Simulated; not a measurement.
Crystals of one structure type (rock salt) and one family of elements, relaxed and computed with r²SCAN (plane waves, PAW).

| crystal | V (Å³/atom) | B₀ by P(V) fit (GPa) |
|---|---|---|
| LuSb | 28.01 | 66.5 |
| LuBi | 29.80 | 60.3 |
| YSb | 29.93 | 63.5 |
| LaSb | 35.34 | 55.0 |
| LaBi | 36.96 | ? |

Task: Fit a straight line to ln B₀ against ln V and predict the withheld value.

Result: Least squares on the 4 shown rows: ln B₀ = -0.78 × ln V + (6.783), with a scatter of 2.2 %. For LaBi this gives 52.8. The run itself gave 50.6, a miss of 4.3 % of that. That is more than the scatter, but LaBi lies beyond the largest volume fitted, and a line through only four rows is uncertain there by about as much: the miss alone doesn't show that LaBi departs from the trend.

Standing as an ambient phase not checked: LuSb, rock salt; LuBi, rock salt; YSb, rock salt; LaSb, rock salt; LaBi, rock salt. All cells were relaxed under the symmetry of their starts (and spin orders); stability against distortions was not tested throughout. Rows with no word on spin ran without spin polarisation. Scalar-relativistic: spin–orbit coupling is off unless named, which matters more the heavier the elements.

Potentials: the later of the program's two PAW sets.
